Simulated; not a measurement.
Input, command and steps of a relaxation.

```yaml
crystal:
  lattice:
    - [0.0, 2.6002620806, 2.6002620806]
    - [2.6002620806, 0.0, 2.6002620806]
    - [2.6002620806, 2.6002620806, 0.0]
  atoms:
    - { symbol: P, position: [0.0, 0.0, 0.0] }
    - { symbol: Pd, position: [0.75, 0.75, 0.75] }
basis:
  ecutwfc: 420
kpoints:
  mp_grid: { grid: [6, 6, 6] }
hamiltonian:
  xc: pbe
scf:
  occupations: { method: gaussian, width: 0.1 }
  lower_state_search: "off"
output:
  forces: true
  stress: true
  eigenvalues: true
relax:
  adjacent_minimum: "off"
  f_tol: 0.04
  max_steps: 70
  cell: { stress_tol: 0.4 }
```

```bash
dft run input.yaml --threads 1 --pin off --max-ram 2560MiB --backend cpu --events-out ev --progress --plain --runs-dir out
```

Theory: DFT PBE, scalar-relativistic, plane waves, PAW.

Of 5 frames 5 are shown, positions in Å and forces in eV/Å; the SCF threshold varies from step to step. Steps run on the plane waves of an earlier cell, with a Pulay correction in the pressure. The basis is chosen afresh for the last frame, the zero of the energies, and at times for earlier ones too; energy and pressure step there, also at an unchanged geometry.

```xyz
2
Lattice="0.0000 2.6003 2.6003 2.6003 0.0000 2.6003 2.6003 2.6003 0.0000" Properties=species:S:1:pos:R:3:forces:R:3 pbc="T T T" step=1 free_energy_over_end_meV_per_atom=70.61 pressure_GPa=13.57
P     0.0000    0.0000    0.0000    0.0000    0.0000    0.0000
Pd    3.9004    3.9004    3.9004    0.0000    0.0000    0.0000
2
Lattice="0.0000 2.6678 2.6678 2.6678 0.0000 2.6678 2.6678 2.6678 0.0000" Properties=species:S:1:pos:R:3:forces:R:3 pbc="T T T" step=2 free_energy_over_end_meV_per_atom=3.79 pressure_GPa=2.53
P     0.0000    0.0000    0.0000    0.0000    0.0000    0.0000
Pd    4.0017    4.0017    4.0017    0.0000    0.0000    0.0000
2
Lattice="0.0000 2.6843 2.6843 2.6843 0.0000 2.6843 2.6843 2.6843 0.0000" Properties=species:S:1:pos:R:3:forces:R:3 pbc="T T T" step=3 free_energy_over_end_meV_per_atom=0.69 pressure_GPa=0.40
P     0.0000    0.0000    0.0000    0.0000    0.0000    0.0000
Pd    4.0265    4.0265    4.0265    0.0000    0.0000    0.0000
2
Lattice="0.0000 2.6875 2.6875 2.6875 0.0000 2.6875 2.6875 2.6875 0.0000" Properties=species:S:1:pos:R:3:forces:R:3 pbc="T T T" step=4 free_energy_over_end_meV_per_atom=0.62 pressure_GPa=0.01
P     0.0000    0.0000    0.0000    0.0000    0.0000    0.0000
Pd    4.0312    4.0312    4.0312    0.0000    0.0000    0.0000
2
Lattice="0.0000 2.6875 2.6875 2.6875 0.0000 2.6875 2.6875 2.6875 0.0000" Properties=species:S:1:pos:R:3:forces:R:3 pbc="T T T" step=5 free_energy_over_end_meV_per_atom=0.00 pressure_GPa=0.04
P     0.0000    0.0000    0.0000    0.0000    0.0000    0.0000
Pd    4.0312    4.0312    4.0312    0.0000    0.0000    0.0000
```

The start puts this composition into another compound's structure type, which needn't suit it. At the end the space group is F-43m (tolerance 0.05 Å).

It took 4.5 s on 1 thread of Intel(R) Xeon(R) 6975P-C (Granite Rapids) (shared host), peak memory 0.33 GiB.

The k mesh is coarse.